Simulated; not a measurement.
A starting guess for Mg:

```yaml
crystal:
  lattice:
    - [3.21000, 0.00000, 0.00000]
    - [-1.60500, 2.77994, 0.00000]
    - [0.00000, 0.00000, 5.21304]
  atoms:
    - { symbol: Mg, position: [0.33333, 0.66667, 0.75000] }
    - { symbol: Mg, position: [0.66667, 0.33333, 0.25000] }
```

### Question
What pressure does the unnamed program at the LDA level (PAW) find here?

### Answer
-2.5 GPa.

### Question
Cell and atoms are relaxed under the start's symmetry. What changes?

### Answer
The volume shrinks by 7.1 % and the energy changes by -15 meV/atom; space group P6_3/mmc. Structure at the end of this first relaxation, on a coarse k-mesh:
```yaml
crystal:
  lattice:
    - [3.14942, 0.00000, 0.00000]
    - [-1.57471, 2.72747, 0.00000]
    - [0.00000, 0.00000, 5.02845]
  atoms:
    - { symbol: Mg, position: [0.33333, 0.66667, 0.75000] }
    - { symbol: Mg, position: [0.66667, 0.33333, 0.25000] }
```

Symmetry was held in the LDA relaxation.

Potentials: the later of the program's two PAW sets.
